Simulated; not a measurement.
TaAg, first-principles data

TaAg:
```
TaAg
1.0
    4.70894     0.00000     0.00000
    0.00000     2.75069     0.00000
    0.00000     0.00000     5.22005
Ag Ta
2 2
Direct
  0.25000   0.00000   0.85260
  0.75000   0.00000   0.14740
  0.25000   0.50000   0.34856
  0.75000   0.50000   0.65144
```

Space group Pmma (No. 51); conventional cell a = 4.709 Å, b = 2.751 Å, c = 5.220 Å, α = β = γ = 90.00°.

Method: DFT-PBEsol with PAW potentials. Structure relaxed to zero pressure with the same functional. Other levels are named where they apply.

**Cell and energy**

```
Quantity                                                     Result
-----------------------------------------------------  ------------
Volume per atom                                            16.90 Å³
Density                                                 14.19 g/cm³
Formation energy from the elements (no fitted shifts)  0.33 eV/atom
```

**Electronic structure**

```
Quantity                                                                     Value
------------------------------------  --------------------------------------------
Electronic character                                             metallic (no gap)
Density of states at the Fermi level  0.47 states/eV per atom (mean over ±0.08 eV)
Gap with spin–orbit coupling                                       none (metallic)
```

**Mechanics**

```
Property                              Value
----------------------------------  -------
Bulk modulus (Birch–Murnaghan fit)  175 GPa
Pressure derivative B′                  4.9
```

**Phonons**

```
Quantity                                                 Value
-----------------------------  -------------------------------
Highest zone-centre frequency                         180 cm⁻¹
Zone-centre stability          unstable, softest mode 18i cm⁻¹
```

The start of the workflow was typed in or built on a structure type; neither database checked (COD, Materials Project) lists it. Its standing as an ambient phase is unchecked. The PBEsol relaxation kept the symmetry of its start; phonons show weakly imaginary modes. No spin polarisation was allowed. Its formation energy is positive at this level, so the cell may be metastable or incomplete. As this level gives no gap, phonon frequencies hold no LO–TO term and depend on the k-mesh and smearing (Fermi–Dirac, 0.1 eV here). Axis ratios of metals converge slowly with the k-mesh, so a and c are less sure than the volume. The references are the lowest solids computed at this level, not always the standard phases. Scalar-relativistic: spin–orbit coupling is off unless named, which matters more the heavier the elements.

Potentials: the earlier of the program's two PAW sets. The files were generated under PBE; for other functionals the program regenerates the frozen cores, and for LDA and PBEsol the local potential too.
